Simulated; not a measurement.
GaMo$_{3}$N:
```xyz
5
Lattice="4.0621 0.0000 0.0000 0.0000 4.0621 0.0000 0.0000 0.0000 4.0621" Properties=species:S:1:pos:R:3 pbc="T T T"
Ga     0.0000     0.0000     0.0000
Mo     0.0000     2.0311     2.0311
Mo     2.0311     0.0000     2.0311
Mo     2.0311     2.0311     0.0000
N      2.0311     2.0311     2.0311
```

Relaxed with PBEsol. Special points in fractions of this cell's reciprocal vectors: Γ (0.000, 0.000, 0.000); X (0.000, 0.500, 0.000); M (0.500, 0.500, 0.000); R (0.500, 0.500, 0.500).

Task: List the band energies nearest the Fermi level at these points for PBEsol in a plane-wave PAW code.

Result: In eV from the Fermi level; about four levels below and three above (degenerate sets whole), none deeper than 8.9 eV; points with the same levels are listed once.

| k | below | above |
|---|---|---|
| Γ | -4.16 -4.16 -4.16 -3.59 -3.59 | 0.25 0.25 0.25 |
| X | -3.40 -3.40 -1.87 -0.83 -0.63 | 0.12 0.12 0.66 |
| M | -1.57 -1.57 -1.51 -1.51 | 0.02 0.26 0.78 |
| R | -1.62 -1.62 -1.62 -1.52 -1.52 -1.52 | 1.06 1.06 3.09 3.09 3.09 |

Space group Pm-3m (anti-perovskite). The start of the workflow was typed in or built on a structure type; neither database checked (COD, Materials Project) lists it. Its standing as an ambient phase is unchecked. Symmetry was held in the PBEsol relaxation; phonons show weakly imaginary modes. The workflow began spin-polarised and lost its moments. Scalar-relativistic: spin–orbit coupling is off unless named, which matters more the heavier the elements.

Potentials: the earlier of the program's two PAW sets. The files were generated under PBE; for other functionals the program regenerates the frozen cores, and for LDA and PBEsol the local potential too.
